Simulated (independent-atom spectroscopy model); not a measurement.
Simulated: angle-resolved photoelectron peak ratio of a uniform film on a substrate, with effective attenuation lengths from TPP-2M inelastic mean free paths (nominal band gaps) corrected for elastic scattering by the single-scattering albedo, Dirac-Hartree-Slater cross sections, magic-angle geometry in the dipole approximation. Angles are from the surface normal. Film Ir (20.34 g/cm³) on Si (2.33 g/cm³), photon energy 1486.7 eV, peaks Ir 4d5/2 (film) and Si 2s (substrate).

Attenuation lengths: 1.07 nm for the film peak in the film, 1.17 nm for the substrate peak in the film and 2.75 nm in the substrate.

Task: The model is R = R∞·[1 − exp(−d/(L_f cos θ))]/exp(−d/(L_s cos θ)), with L_f and L_s the lengths of the film and substrate peaks in the film, and R∞ = 5.641 the ratio of the two bulk signals. How thick is the film?

| emission angle (°) | film/substrate ratio |
| --- | --- |
| 0 | 3.31 |
| 10 | 3.37 |
| 20 | 3.57 |
| 30 | 3.95 |
| 40 | 4.62 |
| 45 | 5.13 |
| 50 | 5.82 |
| 55 | 6.81 |

Result: d = 0.51 nm. At normal emission 1 − exp(−d/L_f) = 0.379 and exp(−d/L_s) = 0.647, which gives R ≈ 3.31.
